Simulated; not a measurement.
A run. Input:

Input:
```yaml
crystal:
  lattice:
    - [5.1844214825, 0.0, 0.0]
    - [0.0, 3.6501402408, 0.0]
    - [-1.1957779738, 0.0, 9.166176504]
  atoms:
    - { symbol: Zr, position: [0.2847505111, 0.75, 0.6508505151] }
    - { symbol: Zr, position: [0.7152494889, 0.25, 0.3491494849] }
    - { symbol: S, position: [0.8743542282, 0.75, 0.17755789] }
    - { symbol: S, position: [0.1256457718, 0.25, 0.82244211] }
    - { symbol: S, position: [0.2377855805, 0.25, 0.4472195409] }
    - { symbol: S, position: [0.7622144195, 0.75, 0.5527804591] }
    - { symbol: S, position: [0.5242100766, 0.25, 0.8217905112] }
    - { symbol: S, position: [0.4757899234, 0.75, 0.1782094888] }
kpoints:
  mp_grid: { grid: [6, 8, 3] }
hamiltonian:
  xc: r2scan
  pseudopotentials: { kind: paw }
scf:
  occupations: { method: gaussian, width: 0.01 }
relax:
  f_tol: 0.01
  max_steps: 60
  cell: { stress_tol: 0.008 }
output: { eigenvalues: true }
```

Output (shortened):

```
Pseudopotential: Zr, paw, valence charge 12
Pseudopotential: S, paw, valence charge 6
Functional definition: r2SCAN
Crystal: 8 atoms, lattice volume = 173.459 Å³
Basis set: ecut = 500 eV, 4437 PW (Γ), exchange–correlation on 160×108×288 points (64 copies of the dense FFT grid, shifted against one another)
Bands: 38, of which v1, the nominal top of the filled ones, is band 30 counted from 1 (29 counted from 0)
Symmetry: 4 space group operations
Space group: P21/m (ITA 11), of the structure as read, at distance tolerance 5.6e-5 Å
k-points: 50 of 144
SCF iter   1: F=—  HF=-13836.187120 eV  |F-HF|=—  |Δ(HF+E_count)|=         —  Δρ=8.06e-3  dr2=1.56e-1  dr2_τ=1.05e-1  ethr=1.77e-3  ⟨swp⟩=6.2  Hψ=8321  notcnv=0
preconditioner: auto → Resta (q_TF=auto, 2.286 Å⁻¹)
SCF iter   2: F=—  HF=-13836.311134 eV  |F-HF|=—  |Δ(HF+E_count)|=   1.24e-1  Δρ=4.34e-3  dr2=2.75e-2  dr2_τ=2.46e-3  ethr=2.60e-4  ⟨swp⟩=4.0  Hψ=4248  notcnv=0  defer=129
SCF iter   3: F=—  HF=-13836.314253 eV  |F-HF|=—  |Δ(HF+E_count)|=   3.12e-3  Δρ=1.18e-3  dr2=1.52e-3  dr2_τ=1.18e-4  ethr=4.58e-5  ⟨swp⟩=3.9  Hψ=3597  notcnv=0  defer=129
SCF iter   4: F=—  HF=-13836.314945 eV  |F-HF|=—  |Δ(HF+E_count)|=   6.92e-4  Δρ=2.00e-4  dr2=1.01e-4  dr2_τ=9.55e-6  ethr=2.53e-6  ⟨swp⟩=2.8  Hψ=3443  notcnv=0  defer=129
SCF iter   5: F=—  HF=-13836.314973 eV  |F-HF|=—  |Δ(HF+E_count)|=   2.78e-5  Δρ=5.85e-5  dr2=8.14e-6  dr2_τ=4.66e-7  ethr=1.68e-7  ⟨swp⟩=2.2  Hψ=2646  notcnv=0  defer=129
SCF iter   6: F=—  HF=-13836.315078 eV  |F-HF|=—  |Δ(HF+E_count)|=   1.05e-4  Δρ=1.95e-5  dr2=1.05e-6  dr2_τ=5.67e-8  ethr=1.36e-8  ⟨swp⟩=2.0  Hψ=2886  notcnv=0  defer=129
SCF iter   7: F=-13836.315078 eV  HF=-13836.315078 eV  |F-HF|=1.62e-9  |Δ(HF+E_count)|=   6.20e-8  Δρ=4.49e-6  dr2=5.66e-8  dr2_τ=5.14e-9  ethr=1.67e-10  ⟨swp⟩=8.9  Hψ=9169  notcnv=0
SCF 1 converged in 7 iterations: F = -13836.315078 eV  dr2 = 5.66e-8
relax step   1: F+E_penalty+E_count = -13836.31507761 eV  Δ(F+E_penalty+E_count) = +0.000e0 eV  max|allowed force component| = 4.200e-3 eV/Å  Δτ_max = 0.0000 Å  P = -0.009 GPa  Ω = 173.459 Å³  (7 SCF iters, dr2 threshold 1.00e-7 eV, accepted)
Crystal: 8 atoms, lattice volume = 173.528 Å³
iter 1 solved again at ethr=4.37e-8 eV; its pass at ethr=3.10e-3 eV (dr2=2.62e-5 eV) is discarded
SCF iter   1: F=—  HF=-13836.314877 eV  |F-HF|=—  |Δ(HF+E_count)|=         —  Δρ=1.23e-4  dr2=2.29e-5  dr2_τ=1.85e-4  ethr=4.37e-8  ⟨swp⟩=2.4  Hψ=9397  notcnv=0
preconditioner: auto → Resta (q_TF=auto, 2.286 Å⁻¹)
SCF iter   2: F=—  HF=-13836.314966 eV  |F-HF|=—  |Δ(HF+E_count)|=   8.86e-5  Δρ=7.26e-5  dr2=5.67e-6  dr2_τ=1.96e-7  ethr=3.82e-8  ⟨swp⟩=2.0  Hψ=3400  notcnv=0
SCF iter   3: F=—  HF=-13836.315065 eV  |F-HF|=—  |Δ(HF+E_count)|=   9.91e-5  Δρ=1.44e-5  dr2=9.22e-7  dr2_τ=6.35e-8  ethr=9.45e-9  ⟨swp⟩=2.0  Hψ=2770  notcnv=0
SCF iter   4: F=—  HF=-13836.315065 eV  |F-HF|=—  |Δ(HF+E_count)|=   2.28e-9  Δρ=5.14e-6  dr2=5.75e-8  dr2_τ=7.05e-9  ethr=1.54e-9  ⟨swp⟩=2.0  Hψ=2615  notcnv=0
SCF iter   5: F=—  HF=-13836.315065 eV  |F-HF|=—  |Δ(HF+E_count)|=   2.79e-8  Δρ=1.81e-6  dr2=8.45e-9  dr2_τ=6.05e-10  ethr=9.59e-11  ⟨swp⟩=2.0  Hψ=2979  notcnv=0
SCF iter   6: F=-13836.315065 eV  HF=-13836.315065 eV  |F-HF|=1.46e-11  |Δ(HF+E_count)|=   3.22e-9  Δρ=5.47e-7  dr2=8.31e-10  dr2_τ=9.07e-11  ethr=1.56e-12  ⟨swp⟩=3.0  Hψ=7827  notcnv=0
SCF 2 converged in 6 iterations: F = -13836.315065 eV  dr2 = 8.31e-10
relax step   2: F+E_penalty+E_count = -13836.31506520 eV  Δ(F+E_penalty+E_count) = +1.240e-5 eV  max|allowed force component| = 3.316e-3 eV/Å  Δτ_max = 0.0017 Å  P = +0.011 GPa  Ω = 173.528 Å³  energy of the carried Pulay correction = -1.553e-5 eV  (6 SCF …
Crystal: 8 atoms, lattice volume = 173.524 Å³
iter 1 solved again at ethr=5.02e-9 eV; its pass at ethr=3.10e-3 eV (dr2=3.01e-6 eV) is discarded
SCF iter   1: F=—  HF=-13836.315058 eV  |F-HF|=—  |Δ(HF+E_count)|=         —  Δρ=4.54e-5  dr2=2.58e-6  dr2_τ=2.79e-5  ethr=5.02e-9  ⟨swp⟩=2.2  Hψ=8921  notcnv=0
preconditioner: auto → Resta (q_TF=auto, 2.286 Å⁻¹)
SCF iter   2: F=—  HF=-13836.315069 eV  |F-HF|=—  |Δ(HF+E_count)|=   1.15e-5  Δρ=2.60e-5  dr2=6.98e-7  dr2_τ=2.98e-8  ethr=4.30e-9  ⟨swp⟩=2.0  Hψ=3400  notcnv=0
SCF iter   3: F=—  HF=-13836.315069 eV  |F-HF|=—  |Δ(HF+E_count)|=   7.76e-8  Δρ=3.86e-6  dr2=3.56e-8  dr2_τ=6.03e-9  ethr=1.16e-9  ⟨swp⟩=2.0  Hψ=2714  notcnv=0
SCF iter   4: F=—  HF=-13836.315069 eV  |F-HF|=—  |Δ(HF+E_count)|=   1.16e-8  Δρ=1.42e-6  dr2=3.76e-9  dr2_τ=3.50e-10  ethr=5.93e-11  ⟨swp⟩=2.0  Hψ=2907  notcnv=0
SCF iter   5: F=-13836.315069 eV  HF=-13836.315069 eV  |F-HF|=8.19e-11  |Δ(HF+E_count)|=   2.43e-9  Δρ=4.59e-7  dr2=5.99e-10  dr2_τ=4.62e-11  ethr=1.47e-12  ⟨swp⟩=5.0  Hψ=7314  notcnv=0
SCF 3 converged in 5 iterations: F = -13836.315069 eV  dr2 = 5.99e-10
relax step   3: F+E_penalty+E_count = -13836.31506932 eV  Δ(F+E_penalty+E_count) = -4.119e-6 eV  max|allowed force component| = 9.322e-4 eV/Å  Δτ_max = 0.0006 Å  P = +0.002 GPa  Ω = 173.524 Å³  energy of the carried Pulay correction = -1.448e-5 eV  (5 SCF …
Crystal: 8 atoms, lattice volume = 173.524 Å³
iter 1 solved again at ethr=1.45e-7 eV; its pass at ethr=3.10e-3 eV (dr2=8.71e-5 eV) is discarded
SCF iter   1: F=—  HF=-13836.314986 eV  |F-HF|=—  |Δ(HF+E_count)|=         —  Δρ=2.02e-6  dr2=4.72e-9  dr2_τ=1.45e-9  ethr=1.45e-7  ⟨swp⟩=3.0  Hψ=14118  notcnv=0
preconditioner: auto → Resta (q_TF=auto, 2.286 Å⁻¹)
SCF iter   2: F=—  HF=-13836.315084 eV  |F-HF|=—  |Δ(HF+E_count)|=   9.80e-5  Δρ=1.09e-6  dr2=1.50e-9  dr2_τ=6.07e-10  ethr=7.87e-12  ⟨swp⟩=3.7  Hψ=4887  notcnv=0
SCF iter   3: F=—  HF=-13836.315084 eV  |F-HF|=—  |Δ(HF+E_count)|=   2.12e-9  Δρ=7.73e-7  dr2=5.02e-10  dr2_τ=2.43e-10  ethr=2.50e-12  ⟨swp⟩=1.0  Hψ=1902  notcnv=0
SCF iter   4: F=—  HF=-13836.315084 eV  |F-HF|=—  |Δ(HF+E_count)|=   2.79e-9  Δρ=2.04e-7  dr2=1.05e-10  dr2_τ=1.57e-11  ethr=1.00e-12  ⟨swp⟩=2.0  Hψ=3000  notcnv=0
SCF iter   5: F=—  HF=-13836.315084 eV  |F-HF|=—  |Δ(HF+E_count)|=  2.55e-11  Δρ=1.36e-7  dr2=4.15e-11  dr2_τ=3.24e-12  ethr=1.00e-12  ⟨swp⟩=1.0  Hψ=1900  notcnv=0
SCF iter   6: F=-13836.315084 eV  HF=-13836.315084 eV  |F-HF|=1.82e-12  |Δ(HF+E_count)|=  9.09e-12  Δρ=2.84e-8  dr2=1.67e-12  dr2_τ=1.95e-13  ethr=1.00e-12  ⟨swp⟩=5.1  Hψ=9142  notcnv=0
SCF 4 converged in 6 iterations: F = -13836.315084 eV  dr2 = 1.67e-12
relax step   4: F+E_penalty+E_count = -13836.31508384 eV  Δ(F+E_penalty+E_count) = -1.452e-5 eV  max|allowed force component| = 9.285e-4 eV/Å  Δτ_max = 0.0000 Å  P = +0.002 GPa  Ω = 173.524 Å³  stress off target by 5.11e-3 GPa  SCF on the basis re-selected at …
basis re-selected at this cell: Δ(F+E_penalty+E_count) = -1.452e-5 eV, ΔP = +0.000 GPa vs the last step
the relaxation is at rest under the 4 symmetry operations that the run kept from its start: a minimum is not shown …
SCF converged after 6 iterations
Stability not checked: this state was not tested for a lower state beside it, because too few of the mixer's solves of this state at the end of the SCF gave a …
Free energy (F): -13836.315084 eV
Harris-Foulkes:  -13836.315084 eV  (|F-HF|=1.82e-12)
Internal energy: -13836.315084 eV  (E = F + TS)
E sigma→0 (E₀):  -13836.315084 eV
Fermi energy:    7.408514 eV
--- Per-component energies (eV) ---
  E_band       = -368.781971
  E_kinetic    = 1305.241748
  E_local      = -3203.015611  (includes V_loc(G=0)·N_el)
  E_nonlocal   = 325.332039
  E_hartree    = 1166.986151
  E_xc         = -864.052201
  E_vxc        = -991.686221  (∫ρ·V_xc dr)
  E_paw        = -9597.104580  (= ΣΔE_a)
  E_vpaw       = -189.958626  (= ΣTr[D̂ρ^β])
  E_aug_tail   = 0.000024  (compensation charges beyond the density's cutoff)
  E_vtau       = 51.332337  (kinetic-family band-sum trace: ∫τ·v_τ [+ j·A + Jᵃ·Aᵃ] dr)
  E_ewald      = -2968.714569
  E_core_change = -0.988084  (= ΣΔE_core)
  E_smearing   =  0.000000  (= −TS)
  E_closure    =  0.000000  (closes the sum)
  Σ components = -13836.315084   (vs F -13836.315084, Δ=0.00e0)
  [band-id]    e_kinetic+e_local+e_nonlocal+2·e_hartree+e_vxc+e_vpaw+e_augmentation_tail+e_vtau = -368.782008   (vs E_band -368.781971, Δ=-3.71e-5)
--- Forces (eV/Å), atoms counted from 1 ---
  atom   1  Zr    -0.00026209     0.00000000    -0.00062360
  atom   2  Zr     0.00026209     0.00000000     0.00062360
  atom   3  S      0.00000450     0.00000000     0.00010114
  atom   4  S     -0.00000450     0.00000000    -0.00010114
  atom   5  S      0.00024550     0.00000000    -0.00092848
  atom   6  S     -0.00024550     0.00000000     0.00092848
  atom   7  S      0.00025781     0.00000000     0.00017390
  atom   8  S     -0.00025781     0.00000000    -0.00017390
  max |Σ_I F_I| component: 1.08e-19 eV/Å
--- Stress (GPa, compression-positive) ---
       -0.000791       0.000000      -0.000142
        0.000000       0.005106       0.000000
       -0.000142       0.000000       0.001158
  P = ⅓ Tr σ = 0.0018 GPa (0.018 kbar)
--- Band table (eV; the first three rows and the last of 50) ---
  k-point 0: bands = ["-43.6260", "-43.6228", "-21.0793", "-21.0368", "-20.9253", "-20.9146", "-20.8635", "-20.8356", "-8.8715", "-8.6503", "-6.1573", "-5.0399", "-3.6896", "-3.6707", "0.9872", "1.2745", "2.1082", "2.3682", "2.4049", "3.0656", "3.1956", …
  k-point 1: bands = ["-43.6260", "-43.6228", "-21.0791", "-21.0369", "-20.9253", "-20.9146", "-20.8635", "-20.8356", "-8.8240", "-8.7046", "-6.1459", "-5.0399", "-3.6920", "-3.6683", "1.0775", "1.2839", "1.5707", "2.3933", "2.9267", "3.0813", "3.1716", …
  k-point 2: bands = ["-43.6242", "-43.6213", "-21.0700", "-21.0333", "-20.9555", "-20.9485", "-20.8591", "-20.8332", "-8.8092", "-8.6158", "-6.1139", "-5.0388", "-3.6601", "-3.6430", "1.0753", "1.2400", "2.2322", "2.3441", "2.4890", "2.9602", "3.2046", …
  k-point 49: bands = ["-43.6130", "-43.6130", "-21.1436", "-21.1436", "-21.0040", "-21.0040", "-20.8332", "-20.8332", "-8.3225", "-8.3225", "-5.2395", "-5.2395", "-4.2153", "-4.2153", "1.6658", "1.6658", "2.8854", "2.8854", "3.3583", "3.3583", "3.5154", …
--- Relaxed structure (3 steps of the walk, 3 accepted, 1 SCFs on fresh bases) ---
  F+E_penalty+E_count = -13836.31508384 eV   max|allowed force component| = 9.285e-4 eV/Å   (the final SCF, on the basis selected at the relaxed cell)
  cell:  # Å, volume = 173.5235 Å³
    - [5.184939921624446, 0.0, -0.0002039252430256603]
    - [0.0, 3.649596667766713, 0.0]
    - [-1.1962580954230904, 0.0, 9.1700565795094]
  atoms:
    - { symbol: Zr, position: [0.28476366844571843, 0.7500000000000001, 0.6507834299102457] }
    - { symbol: Zr, position: [0.7152363315542816, 0.25, 0.3492165700897542] }
    - { symbol: S, position: [0.874303256884023, 0.7500000000000001, 0.1776818715964479] }
    - { symbol: S, position: [0.12569674311597703, 0.25, 0.822318128403552] }
    - { symbol: S, position: [0.23775642247559298, 0.25, 0.44725618777442794] }
    - { symbol: S, position: [0.7622435775244072, 0.7500000000000001, 0.552743812225572] }
    - { symbol: S, position: [0.5241804344446033, 0.25, 0.8216697550849034] }
    - { symbol: S, position: [0.47581956555539656, 0.7500000000000001, 0.17833024491509675] }
```

Cost: roughly 2.4 core-minutes on shared cores.

Space group P2_1/m. The workflow started from a Materials Project entry (that database holds measured and hypothetical structures alike); the Crystallography Open Database copy checked does not list it. Its standing as an ambient phase is unchecked. Symmetry was held in the r²SCAN relaxation; whether a distortion lowers the energy is not shown. No spin polarisation was allowed. A crystal of weakly bound layers computed without a dispersion correction: the cell and the soft elastic constants depend strongly on that. Spin–orbit coupling is left out wherever it is not named.

Potentials: the later of the program's two PAW sets.

The program is a plane-wave DFT code.
